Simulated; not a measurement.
C:
Space group Imma (No. 74); a = 4.8756 Å, b = 7.8115 Å, c = 3.2153 Å, α = 90.00°, β = 90.00°, γ = 90.00°

| atom | site | symmetry | x | y | z |
|---|---|---|---|---|---|
| C | 8g | .2. | 0.2500 | 0.6616 | 0.2500 |
| C | 8h | m.. | 0.0000 | 0.5732 | 0.1244 |
(The calculation used a cell of 8 atoms; values per cell refer to that cell.)

Relaxed with PBEsol.

Which orbitals make up the states near the Fermi level in DFT-PBEsol with PAW potentials?

Within 0.5 eV of the Fermi level: C 2p 95 %. Projections are on Löwdin-orthogonalised atomic valence shells; empty p or d shells of many metals are not among them.

Tabulate the density of states.

States/eV per cell of 8 atoms, in 0.25 eV bins, energy from the Fermi level.

```csv
E (eV),total,C 2p,C 2s
-7.85,2.65,2.39,0.24
-7.60,2.50,2.27,0.22
-7.35,2.13,1.96,0.16
-7.10,2.37,2.18,0.17
-6.85,2.94,2.73,0.20
-6.60,2.50,2.33,0.16
-6.35,2.93,2.75,0.17
-6.10,3.19,3.04,0.14
-5.85,3.34,3.22,0.11
-5.60,3.44,3.33,0.10
-5.35,2.85,2.73,0.11
-5.10,2.40,2.31,0.08
-4.85,2.22,2.15,0.07
-4.60,2.29,2.22,0.06
-4.35,2.28,2.22,0.05
-4.10,2.05,2.00,0.05
-3.85,1.71,1.67,0.04
-3.60,1.58,1.53,0.04
-3.35,1.42,1.38,0.03
-3.10,1.36,1.32,0.03
-2.85,1.48,1.44,0.03
-2.60,1.55,1.51,0.03
-2.35,1.70,1.67,0.03
-2.10,1.76,1.73,0.02
-1.85,1.42,1.39,0.02
-1.60,1.32,1.29,0.02
-1.35,1.84,1.79,0.04
-1.10,2.37,2.30,0.05
-0.85,1.86,1.80,0.04
-0.60,1.11,1.06,0.03
-0.35,0.64,0.62,0.02
-0.10,0.25,0.24,0.01
0.15,0.20,0.19,0.01
0.40,0.44,0.41,0.02
0.65,0.86,0.81,0.03
0.90,1.36,1.28,0.05
1.15,2.57,2.42,0.09
1.40,1.73,1.63,0.06
1.65,0.61,0.57,0.03
1.90,0.50,0.46,0.03
2.15,0.46,0.42,0.02
2.40,0.72,0.66,0.04
2.65,1.41,1.29,0.07
2.90,1.75,1.61,0.07
3.15,1.41,1.30,0.06
3.40,1.15,1.05,0.05
3.65,0.72,0.66,0.03
3.90,2.02,1.81,0.11
4.15,2.01,1.80,0.12
4.40,1.57,1.40,0.09
4.65,1.32,1.18,0.07
```

The start of the workflow was typed in or built on a structure type; neither database checked (COD, Materials Project) lists it. It is not the phase usual at ambient conditions (space group No. 194, 227). The PBEsol relaxation kept the symmetry of its start; of distortions, only those at the zone centre were tested.

Potentials: the earlier of the program's two PAW sets. The files were generated under PBE; for other functionals the program regenerates the frozen cores, and for LDA and PBEsol the local potential too.
